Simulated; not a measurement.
NdIn:
```
NdIn
1.0
    3.92663     0.00000     0.00000
    0.00000     3.92663     0.00000
    0.00000     0.00000     3.92663
Nd In
1 1
Direct
  0.00000   0.00000   0.00000
  0.50000   0.50000   0.50000
```
The run started spin-polarised and ended ferromagnetic.

Relaxed with r²SCAN. Special points in fractions of this cell's reciprocal vectors: Γ (0.000, 0.000, 0.000); X (0.000, 0.500, 0.000); M (0.500, 0.500, 0.000); R (0.500, 0.500, 0.500).

Question: List the band energies nearest the Fermi level at these points for DFT-r²SCAN with PAW potentials.

Answer: In eV from the Fermi level; about four levels below and three above (degenerate sets whole), none deeper than 8.9 eV; points with the same levels are listed once.

```json
[
 {"k": "Γ ↑", "below": "-0.92 -0.28 -0.28 -0.05", "above": "1.51 1.67 1.67"},
 {"k": "X ↑", "below": "-3.55 -0.96 -0.93 -0.90", "above": "0.01 0.25 0.79"},
 {"k": "M ↑", "below": "-0.96 -0.88 -0.70 -0.01", "above": "0.08 1.74 1.86"},
 {"k": "R ↑", "below": "-2.42 -2.42 -2.42 -0.96 -0.96 -0.59", "above": "0.10 1.71 1.85 1.85"},
 {"k": "Γ ↓", "below": "-7.39", "above": "0.61 0.61 2.34"},
 {"k": "X ↓", "below": "-5.21 -3.09", "above": "1.22 1.23 1.29"},
 {"k": "M ↓", "below": "-5.20 -0.65 -0.65", "above": "0.94 2.89 2.99"},
 {"k": "R ↓", "below": "-2.96 -2.19 -2.19 -2.19", "above": "2.89 2.98 2.98"}
]
```

Space group Pm-3m (CsCl type). The workflow started from a Materials Project entry (that database holds measured and hypothetical structures alike); the Crystallography Open Database copy checked does not list it. With Nd and In taken as one species the cell has the higher symmetry Im-3m, so it may be an ordered model of a mixed-site phase. Whether it is the stable phase at ambient conditions was not checked. The cell was relaxed with r²SCAN under the symmetry of its start; whether a distortion lowers the energy is not shown. Spin order of the final state: ferromagnetic, the only order run, not a proven ground state. The cell computed holds one magnetic atom, so no antiferromagnetic order was within reach. Caveat: open 4f shells can settle in a state that is not the lowest. Here the electrons settled in a state of lower symmetry than the cubic lattice, so levels at Γ that cubic symmetry would keep threefold degenerate are split into a pair and a single level. Other orbital occupations within this spin state were not tried. No Hubbard U is applied. Spin–orbit coupling is left out wherever it is not named.

Potentials: the later of the program's two PAW sets.
